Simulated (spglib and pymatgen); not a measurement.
# NiTe2 structure problem

```cif
data_NiTe2
_chemical_formula_sum 'Ni1 Te2'
_space_group_name_H-M_alt 'P-3m1'
_space_group_IT_number 164
_space_group_name_Hall '-P 3 2"'
_cell_length_a 3.86741
_cell_length_b 3.86741
_cell_length_c 5.36185
_cell_angle_alpha 90.000
_cell_angle_beta 90.000
_cell_angle_gamma 120.000
loop_
_atom_site_label
_atom_site_type_symbol
_atom_site_symmetry_multiplicity
_atom_site_Wyckoff_symbol
_atom_site_fract_x
_atom_site_fract_y
_atom_site_fract_z
_atom_site_occupancy
Ni1 Ni 1 a 0.00000 0.00000 0.00000 1
Te1 Te 2 d 0.33333 0.66667 0.24192 1
```

**Question.** List the strongest reflections for Cu Kα radiation (λ = 1.54184 Å).

**Answer.** Simulated powder pattern, Cu Kα, λ = 1.54184 Å (kinematic, ideal powder, no thermal factors, no anomalous dispersion; the 30 strongest lines at most, above 1 %, up to 2θ = 90°):

| 2θ (°) | d (Å) | I/Imax (%) | hkl |
|---|---|---|---|
| 16.53 | 5.362 | 10 | (0001) |
| 26.61 | 3.349 | 5.2 | (1 0 -1 0) |
| 31.49 | 2.841 | 100 | (0 1 -1 1)+(1 0 -1 1) |
| 33.42 | 2.681 | 9.3 | (0002) |
| 43.23 | 2.093 | 30 | (0 1 -1 2)+(1 0 -1 2) |
| 46.99 | 1.934 | 32 | (1 1 -2 0) |
| 50.15 | 1.819 | 3.2 | (1 1 -2 1) |
| 57.67 | 1.598 | 17 | (2 0 -2 1)+(0 2 -2 1) |
| 58.54 | 1.577 | 17 | (1 0 -1 3)+(0 1 -1 3) |
| 58.89 | 1.568 | 11 | (1 1 -2 2) |
| 65.75 | 1.420 | 8.3 | (2 0 -2 2)+(0 2 -2 2) |
| 70.22 | 1.340 | 3.0 | (0004) |
| 77.47 | 1.232 | 15 | (1 2 -3 1)+(2 1 -3 1) |
| 78.23 | 1.222 | 7.4 | (0 2 -2 3)+(2 0 -2 3) |
| 84.67 | 1.145 | 8.2 | (1 2 -3 2)+(2 1 -3 2) |
| 87.34 | 1.116 | 5.3 | (3 0 -3 0) |
| 88.82 | 1.102 | 9.9 | (1 1 -2 4) |

The structure is the DFT-relaxed one (GGA, GGA+U or r2SCAN) of Materials Project entry mp-2578. By spglib and pymatgen, symprec 0.01 Å.
